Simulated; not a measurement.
ScTi3C (anti-perovskite, Pm-3m) at seven volumes, DFT-r²SCAN with PAW potentials, scaled uniformly. One row is withheld.

```
V (Å³/atom)  P (GPa)
-----------  -------
14.558             ?
15.038          9.28
15.518          4.32
15.998         -0.01
16.478         -3.76
16.958         -6.99
17.437         -9.81
```

Question: Fit the shown pressures and predict the withheld one.

Answer: Third-order Birch–Murnaghan: P = (3/2)B₀(x^(7/2) − x^(5/2))[1 + (3/4)(B′ − 4)(x − 1)] with x = (V₀/V)^(2/3). Least squares on the six rows gives V₀ = 15.997 Å³/atom, B₀ = 133.8 GPa, B′ = 3.74. At V = 14.558, x = 1.0649 and P = 15.04 GPa. The run itself gave 14.95 GPa.

The start of the workflow was typed in or built on a structure type; neither database checked (COD, Materials Project) lists it. Whether it is the stable phase at ambient conditions was not checked. Symmetry was held in the r²SCAN relaxation; whether a distortion lowers the energy is not shown. No spin polarisation was allowed.

Potentials: the earlier of the program's two PAW sets. The files were generated under PBE; for other functionals the program regenerates the frozen cores, and for LDA and PBEsol the local potential too.
